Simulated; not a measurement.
A run. Input:

Input:
```yaml
crystal:
  lattice:
    - [-1.6502731461, 1.6502731461, 1.6502731461]
    - [1.6502731461, -1.6502731461, 1.6502731461]
    - [1.6502731461, 1.6502731461, -1.6502731461]
  atoms:
    - { symbol: Nb, position: [0.0, 0.0, 0.0] }
kpoints:
  mp_grid: { grid: [17, 17, 17] }
hamiltonian:
  xc: r2scan
  dispersion: d4
  pseudopotentials: { kind: paw }
scf:
  occupations: { method: gaussian, width: 0.1 }
relax:
  f_tol: 0.01
  max_steps: 60
  cell: { stress_tol: 0.015 }
output: { eigenvalues: true }
```

Output (shortened):

```
Pseudopotential: Nb, paw, valence charge 13
Functional definition: r2SCAN
Crystal: 1 atoms, lattice volume = 17.977 Å³
Basis set: ecut = 500 eV, 459 PW (Γ), exchange–correlation on 96×96×96 points (64 copies of the dense FFT grid, shifted against one another)
Bands: 11, of which v1, the nominal top of the filled ones, is band 7 counted from 1 (6 counted from 0)
Symmetry: 48 space group operations
Space group: Im-3m (ITA 229), of the structure as read, at distance tolerance 2.6e-5 Å
k-points: 165 of 4913
SCF iter   1: F=—  HF=-4563.743848 eV  |F-HF|=—  |Δ(HF+E_count)|=         —  Δρ=1.04e-2  dr2=1.54e-2  dr2_τ=9.67e-3  ethr=1.77e-3  ⟨swp⟩=5.1  Hψ=11073  notcnv=0
preconditioner: auto → none
SCF iter   2: F=—  HF=-4563.740952 eV  |F-HF|=—  |Δ(HF+E_count)|=   2.90e-3  Δρ=3.46e-3  dr2=6.55e-4  dr2_τ=5.87e-4  ethr=1.19e-4  ⟨swp⟩=2.9  Hψ=4419  notcnv=0
SCF iter   3: F=—  HF=-4563.741281 eV  |F-HF|=—  |Δ(HF+E_count)|=   3.28e-4  Δρ=1.37e-3  dr2=9.49e-5  dr2_τ=1.85e-5  ethr=5.04e-6  ⟨swp⟩=1.7  Hψ=2194  notcnv=0
SCF iter   4: F=—  HF=-4563.741365 eV  |F-HF|=—  |Δ(HF+E_count)|=   8.40e-5  Δρ=7.80e-5  dr2=5.57e-7  dr2_τ=5.98e-8  ethr=7.30e-7  ⟨swp⟩=2.7  Hψ=2665  notcnv=0
iter 5 did not close the SCF: its close was put off for the readings that it lacked (scf_convergence_deferred on its scf_iter line)
SCF iter   5: F=-4563.741365 eV  HF=-4563.741365 eV  |F-HF|=1.28e-8  |Δ(HF+E_count)|=   2.67e-7  Δρ=2.48e-5  dr2=5.94e-8  dr2_τ=3.35e-8  ethr=4.28e-9  ⟨swp⟩=2.0  Hψ=2833  notcnv=0
SCF iter   6: F=-4563.741365 eV  HF=-4563.741365 eV  |F-HF|=1.00e-9  |Δ(HF+E_count)|=   1.14e-9  Δρ=5.34e-6  dr2=2.77e-9  dr2_τ=2.56e-10  ethr=4.57e-10  ⟨swp⟩=3.0  Hψ=7074  notcnv=0
SCF 1 converged in 6 iterations: F = -4563.741365 eV  dr2 = 2.77e-9
relax step   1: F+E_penalty+E_count = -4563.74136486 eV  Δ(F+E_penalty+E_count) = +0.000e0 eV  max|allowed force component| = 0.000e0 eV/Å  Δτ_max = 0.0000 Å  P = -0.639 GPa  Ω = 17.977 Å³  (6 SCF iters, dr2 threshold 1.00e-7 eV, accepted)
Crystal: 1 atoms, lattice volume = 17.753 Å³
Basis set: ecut = 500 eV, 429 PW (Γ), exchange–correlation on 96×96×96 points (64 copies of the dense FFT grid, shifted against one another)
iter 1 solved again at ethr=3.55e-8 eV; its pass at ethr=3.10e-3 eV (dr2=4.62e-6 eV) is discarded
SCF iter   1: F=—  HF=-4563.737286 eV  |F-HF|=—  |Δ(HF+E_count)|=         —  Δρ=2.35e-4  dr2=5.02e-6  dr2_τ=2.17e-3  ethr=3.55e-8  ⟨swp⟩=3.2  Hψ=14456  notcnv=0
preconditioner: auto → none
SCF iter   2: F=—  HF=-4563.740847 eV  |F-HF|=—  |Δ(HF+E_count)|=   3.56e-3  Δρ=3.10e-4  dr2=6.48e-6  dr2_τ=1.18e-6  ethr=3.55e-8  ⟨swp⟩=3.6  Hψ=3667  notcnv=0
SCF iter   3: F=—  HF=-4563.740859 eV  |F-HF|=—  |Δ(HF+E_count)|=   1.18e-5  Δρ=1.38e-4  dr2=1.22e-6  dr2_τ=2.98e-7  ethr=3.55e-8  ⟨swp⟩=3.0  Hψ=2904  notcnv=0
SCF iter   4: F=—  HF=-4563.740861 eV  |F-HF|=—  |Δ(HF+E_count)|=   2.39e-6  Δρ=5.91e-5  dr2=3.00e-7  dr2_τ=7.59e-8  ethr=9.35e-9  ⟨swp⟩=2.0  Hψ=2618  notcnv=0
SCF iter   5: F=-4563.740861 eV  HF=-4563.740861 eV  |F-HF|=3.50e-8  |Δ(HF+E_count)|=   2.08e-7  Δρ=1.68e-5  dr2=2.09e-8  dr2_τ=3.55e-9  ethr=7.69e-10  ⟨swp⟩=2.0  Hψ=6432  notcnv=0
SCF 2 converged in 5 iterations: F = -4563.740861 eV  dr2 = 2.09e-8
relax step   2: F+E_penalty+E_count = -4563.74086137 eV  Δ(F+E_penalty+E_count) = +5.035e-4 eV  max|allowed force component| = 0.000e0 eV/Å  Δτ_max = 0.0000 Å  P = +1.575 GPa  Ω = 17.753 Å³  energy of the carried Pulay correction = +1.358e-4 eV  (5 SCF iters, …
Crystal: 1 atoms, lattice volume = 17.912 Å³
iter 1 solved again at ethr=2.15e-8 eV; its pass at ethr=3.10e-3 eV (dr2=2.80e-6 eV) is discarded
SCF iter   1: F=—  HF=-4563.739682 eV  |F-HF|=—  |Δ(HF+E_count)|=         —  Δρ=1.66e-4  dr2=2.49e-6  dr2_τ=1.10e-3  ethr=2.15e-8  ⟨swp⟩=3.2  Hψ=14243  notcnv=0
preconditioner: auto → none
SCF iter   2: F=—  HF=-4563.741530 eV  |F-HF|=—  |Δ(HF+E_count)|=   1.85e-3  Δρ=2.22e-4  dr2=3.59e-6  dr2_τ=5.78e-7  ethr=1.92e-8  ⟨swp⟩=3.4  Hψ=3582  notcnv=0
SCF iter   3: F=—  HF=-4563.741536 eV  |F-HF|=—  |Δ(HF+E_count)|=   6.05e-6  Δρ=9.13e-5  dr2=5.46e-7  dr2_τ=1.66e-7  ethr=1.92e-8  ⟨swp⟩=3.0  Hψ=2898  notcnv=0
SCF iter   4: F=—  HF=-4563.741537 eV  |F-HF|=—  |Δ(HF+E_count)|=   5.76e-7  Δρ=4.19e-5  dr2=1.50e-7  dr2_τ=4.09e-8  ethr=4.20e-9  ⟨swp⟩=2.0  Hψ=2610  notcnv=0
SCF iter   5: F=—  HF=-4563.741537 eV  |F-HF|=—  |Δ(HF+E_count)|=   1.06e-7  Δρ=9.09e-6  dr2=6.13e-9  dr2_τ=9.90e-10  ethr=1.16e-9  ⟨swp⟩=3.0  Hψ=2890  notcnv=0
SCF iter   6: F=—  HF=-4563.741537 eV  |F-HF|=—  |Δ(HF+E_count)|=   9.33e-9  Δρ=3.52e-6  dr2=1.02e-9  dr2_τ=1.38e-10  ethr=4.71e-11  ⟨swp⟩=3.0  Hψ=2937  notcnv=0
SCF iter   7: F=—  HF=-4563.741537 eV  |F-HF|=—  |Δ(HF+E_count)|=  9.29e-10  Δρ=2.04e-6  dr2=3.45e-10  dr2_τ=4.75e-11  ethr=7.82e-12  ⟨swp⟩=2.0  Hψ=2148  notcnv=0
SCF iter   8: F=—  HF=-4563.741537 eV  |F-HF|=—  |Δ(HF+E_count)|=  4.25e-10  Δρ=7.02e-7  dr2=4.06e-11  dr2_τ=5.49e-12  ethr=2.65e-12  ⟨swp⟩=2.6  Hψ=2664  notcnv=0
SCF iter   9: F=-4563.741537 eV  HF=-4563.741537 eV  |F-HF|=9.09e-13  |Δ(HF+E_count)|=  5.28e-11  Δρ=9.39e-8  dr2=7.15e-13  dr2_τ=8.93e-14  ethr=1.00e-12  ⟨swp⟩=3.0  Hψ=7512  notcnv=0
SCF 3 converged in 9 iterations: F = -4563.741537 eV  dr2 = 7.15e-13
relax step   3: F+E_penalty+E_count = -4563.74153677 eV  Δ(F+E_penalty+E_count) = -1.719e-4 eV  max|allowed force component| = 0.000e0 eV/Å  Δτ_max = 0.0000 Å  P = -0.008 GPa  Ω = 17.912 Å³  energy of the carried Pulay correction = +3.937e-5 eV  (9 SCF iters, accepted)
Crystal: 1 atoms, lattice volume = 17.912 Å³
iter 1 solved again at ethr=5.64e-9 eV; its pass at ethr=3.10e-3 eV (dr2=7.34e-7 eV) is discarded
SCF iter   1: F=—  HF=-4563.741504 eV  |F-HF|=—  |Δ(HF+E_count)|=         —  Δρ=1.02e-5  dr2=2.03e-9  dr2_τ=2.29e-8  ethr=5.64e-9  ⟨swp⟩=3.8  Hψ=16925  notcnv=0
preconditioner: auto → none
SCF iter   2: F=—  HF=-4563.741504 eV  |F-HF|=—  |Δ(HF+E_count)|=   5.24e-9  Δρ=5.10e-6  dr2=4.97e-10  dr2_τ=6.84e-10  ethr=1.56e-11  ⟨swp⟩=2.6  Hψ=2868  notcnv=0
SCF iter   3: F=—  HF=-4563.741504 eV  |F-HF|=—  |Δ(HF+E_count)|=  6.85e-10  Δρ=2.07e-7  dr2=4.36e-12  dr2_τ=2.49e-12  ethr=3.82e-12  ⟨swp⟩=2.0  Hψ=2880  notcnv=0
SCF iter   4: F=-4563.741504 eV  HF=-4563.741504 eV  |F-HF|=3.64e-12  |Δ(HF+E_count)|=  1.82e-12  Δρ=7.80e-8  dr2=2.05e-13  dr2_τ=2.23e-13  ethr=1.00e-12  ⟨swp⟩=4.9  Hψ=6038  notcnv=0
SCF 4 converged in 4 iterations: F = -4563.741504 eV  dr2 = 2.05e-13
relax step   4: F+E_penalty+E_count = -4563.74150403 eV  Δ(F+E_penalty+E_count) = +3.274e-5 eV  max|allowed force component| = 0.000e0 eV/Å  Δτ_max = 0.0000 Å  P = -0.009 GPa  Ω = 17.912 Å³  stress off target by 9.26e-3 GPa  SCF on the basis re-selected at …
basis re-selected at this cell: Δ(F+E_penalty+E_count) = +3.274e-5 eV, ΔP = -0.001 GPa vs the last step
SCF converged after 4 iterations
Stability not checked: this state was not tested for a lower state beside it, because too few of the mixer's solves of this state at the end of the SCF gave a …
Free energy (F): -4563.741504 eV
Harris-Foulkes:  -4563.741504 eV  (|F-HF|=3.64e-12)
Internal energy: -4563.734523 eV  (E = F + TS)
E sigma→0 (E₀):  -4563.738013 eV
Entropy (-TS):   -0.006981 eV (-6.981 meV/atom)
Fermi energy:    17.838924 eV
--- Per-component energies (eV) ---
  E_band       = -76.812647
  E_kinetic    = 394.470789
  E_local      = -687.747715  (includes V_loc(G=0)·N_el)
  E_nonlocal   = 119.550808
  E_hartree    = 213.648278
  E_xc         = -169.815554
  E_vxc        = -237.014515  (∫ρ·V_xc dr)
  E_paw        = -3090.278558  (= ΣΔE_a)
  E_vpaw       = -108.317238  (= ΣTr[D̂ρ^β])
  E_aug_tail   = 0.000004  (compensation charges beyond the density's cutoff)
  E_vtau       = 14.948665  (kinetic-family band-sum trace: ∫τ·v_τ [+ j·A + Jᵃ·Aᵃ] dr)
  E_ewald      = -1343.260646
  E_disp       = -0.109498  (pairwise vdW)
  E_core_change = -0.192431  (= ΣΔE_core)
  E_smearing   = -0.006981  (= −TS)
  E_closure    =  0.000000  (closes the sum)
  Σ components = -4563.741504   (vs F -4563.741504, Δ=0.00e0)
  [band-id]    e_kinetic+e_local+e_nonlocal+2·e_hartree+e_vxc+e_vpaw+e_augmentation_tail+e_vtau = -76.812646   (vs E_band -76.812647, Δ=1.07e-6)
--- Forces (eV/Å), atoms counted from 1 ---
  atom   1  Nb     0.00000000     0.00000000     0.00000000
  max |Σ_I F_I| component: 0.0 eV/Å
--- Stress (GPa, compression-positive) ---
       -0.009259       0.000000       0.000000
        0.000000      -0.009259       0.000000
        0.000000       0.000000      -0.009259
  P = ⅓ Tr σ = -0.0093 GPa (-0.093 kbar)
--- Band table (eV; the first three rows and the last of 165) ---
  k-point 0: bands = ["-38.2875", "-12.8143", "-12.8143", "-12.8143", "11.5750", "18.2910", "18.2910", "18.2910", "21.4295", "21.4295", "32.6158"]
  k-point 1: bands = ["-38.2784", "-12.8680", "-12.8304", "-12.8147", "11.7264", "18.1955", "18.2668", "18.4344", "21.2794", "21.4283", "32.7408"]
  k-point 2: bands = ["-38.2522", "-13.0203", "-12.8762", "-12.8161", "12.1574", "17.9345", "18.1648", "18.8586", "20.9723", "21.4337", "33.0398"]
  k-point 164: bands = ["-37.8231", "-13.8139", "-13.8037", "-13.8037", "13.9655", "13.9898", "23.4524", "23.4524", "23.6804", "27.2200", "27.7951"]
--- Relaxed structure (3 steps of the walk, 2 accepted, 1 SCFs on fresh bases) ---
  F+E_penalty+E_count = -4563.74150403 eV   max|allowed force component| = 0.000e0 eV/Å   (the final SCF, on the basis selected at the relaxed cell)
  cell:  # Å, volume = 17.9120 Å³
    - [-1.648269177331311, 1.648269177331311, 1.648269177331311]
    - [1.648269177331311, -1.648269177331311, 1.648269177331311]
    - [1.648269177331311, 1.648269177331311, -1.648269177331311]
  atoms:
    - { symbol: Nb, position: [0.0, 0.0, 0.0] }
```

Cost: roughly 15 core-seconds on shared cores.

The r²SCAN+D4 relaxation kept the symmetry of its start. The run is not spin-polarised. The pairwise dispersion correction was not fitted to metals. Scalar-relativistic: spin–orbit coupling is off unless named, which matters more the heavier the elements.

Potentials: the later of the program's two PAW sets.

The program is a plane-wave DFT code.
